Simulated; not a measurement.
Is this Zn4Se stable against decomposition?

These are results of DFT PBE, scalar-relativistic, plane waves, PAW, not measurements. All cells share a 420 eV cutoff and Γ-centred k meshes spaced at most about 0.3 Å⁻¹ (about 0.25 or finer for metals, 2π included). No spin polarisation.

Formation energies are uncorrected and refer to the elements' standard structures at the same level.

Temperature and zero-point effects are left out. The reference form of Se is held partly by dispersion forces, which this level lacks.

The competitors are the elements and 2 reference phases of this chemical system (from databases or known types: ZnSe, ZnSe2), relaxed at the same level; other known phases may be missing.

The candidate was reached from: H4C type (I-43m), changed on relaxing.

```xyz
5
Lattice="-3.0176 3.0176 3.0176 3.0176 -3.0176 3.0176 3.0176 3.0176 -3.0176" Properties=species:S:1:pos:R:3 pbc="T T T"
Zn    1.5088    1.5088   -1.5088
Zn   -1.5088    1.5088    1.5088
Zn    1.5088   -1.5088    1.5088
Zn    1.5088    1.5088    1.5088
Se    0.0000    0.0000    0.0000
```

Q: Where does it stand against these competitors?

A: Not stable. Its formation energy is 0.385 eV/atom. The lowest competing mixture at this composition is this:

```json
{"phase": "Zn", "space group": "-", "source": "element", "share of atoms": "0.6000", "ΔE_f (eV/atom)": "-0.0039"}
{"phase": "ZnSe", "space group": "F-43m (No. 216)", "source": "Materials Project", "share of atoms": "0.4000", "ΔE_f (eV/atom)": "-0.713"}
```

The lowest database cell of Zn (-0.0039) lies slightly below the reference, hence the non-zero entry.

The mixture lies at -0.288 eV/atom, and the candidate lies 0.67 eV/atom above it. The candidate matches no cell in the subsets of the Crystallography Open Database and the Materials Project at hand. A phase this far over the hull is unlikely to be made.
